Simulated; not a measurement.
Cs₂ICl₆F (space group Fm-3m)

```
Cs2ICl6F
1.0
    0.00000     5.25130     5.25130
    5.25130     0.00000     5.25130
    5.25130     5.25130     0.00000
Cs I Cl F
2 1 6 1
Direct
  0.25000   0.25000   0.25000
  0.75000   0.75000   0.75000
  0.00000   0.00000   0.00000
  0.24303   0.75697   0.75697
  0.75697   0.24303   0.24303
  0.75697   0.24303   0.75697
  0.24303   0.75697   0.24303
  0.75697   0.75697   0.24303
  0.24303   0.24303   0.75697
  0.50000   0.50000   0.50000
```

The slice is a {100} plane (indices of the conventional cell) through the point (0.243, 0.243, 0.757) (fractional), spanned by u = [100] and v = [0 1 -1] in vectors of this cell: u (7.43 Å) and v (7.43 Å, at 90° to u). It covers one period; positions are fractions (u, v).

These are r2SCAN (plane waves to 500 eV, PAW, scalar-relativistic) values and carry that method's errors. k mesh 6×6×6. These are valence fields of a PAW run, semicore shells included where kept as valence: close to a nucleus they are smooth pseudo fields. Cs2ICl6F was relaxed with its symmetry unable to fall. Spin-orbit coupling is left out, though I is heavy. This structure of Cs2ICl6F comes from the Materials Project and wasn't matched to a measured cell, so whether it has been observed is unchecked.

### Question
Sketch the valence electron density on this plane as a map.

### Answer
```
|6776543334567767776554556677|
|7776543334567777766555556677|
|7665543233456677666666666666|
|6655433223445566666677766666|
|5544332222344555566789876655|
|4443322222233444566899987655|
|4433222122233344566899997654|
|4443322222334445566799987655|
|5554432223344555566778876655|
|6665433223455666666666666666|
|7766543334556777766666666667|
|7776543334567777776555556677|
|5777643334567766776554456777|
|0677643334567726776544456776|
|7776543334567777776543455677|
|7766544444456777765443345677|
|6665445555455666655433344566|
|5554556666544555554332234455|
|4444567887654444443322223344|
|3344678998654333332222222333|
|3345679998654333332221222233|
|3344678987654333333222223333|
|4444567776544444443322233444|
|6555556665545566554433334555|
|7665544544456677665433345566|
|7776544444566777766543445677|
|6776543334567767776544456677|
|0677643334567705776544456776|
```
Scale: ten equal steps from -3.00 (start of '0') to 1.27 (end of '9'), in the order '0123456789'. Values: log₁₀ of the valence density in e/Å³. The map has 28 points along u (one character each, u = 0 at the left) and 28 along v (v = 0 in the bottom row). The scale is logarithmic, as a density can span decades between atoms and voids; values under 0.001 e/Å³ are set to 0.001. The '0' marks at the Cl nuclei come from this: the smooth pseudo density is negative there, which is an artefact of the PAW field and no real void.
